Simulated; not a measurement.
Crystals of one structure type (rock salt), relaxed and computed with an electronic-structure code at the r²SCAN level (PAW).

```csv
crystal,a (Å),ΔH_f (eV/atom),B₀ by P(V) fit (GPa)
MoRu,5.072,0.90,230
MoPd,(withheld),(withheld),(withheld)
TeMo,5.549,0.92,118
TaMo,5.311,1.07,177
MoW,5.212,1.40,209
MoPt,5.216,0.73,213
```

Question: Fill in the missing entries.

Answer: 
- MoPd, a (Å): 5.184
- MoPd, ΔH_f (eV/atom): 1.17
- MoPd, B₀ by P(V) fit (GPa): 184

Typed or built starts, not in the databases checked: MoRu, rock salt; MoPd, rock salt; TeMo, rock salt; TaMo, rock salt; MoW, rock salt; MoPt, rock salt. Unstable at this level: MoRu, rock salt; MoPd, rock salt; TeMo, rock salt; TaMo, rock salt; MoW, rock salt. All cells were relaxed under the symmetry of their starts (and spin orders); stability against distortions was not tested throughout. Rows with no word on spin ran without spin polarisation. Scalar-relativistic: spin–orbit coupling is off unless named, which matters more the heavier the elements.

Potentials: the earlier of the program's two PAW sets.

Formation energies count from the lowest solids of the elements computed at the same level, not from gases.
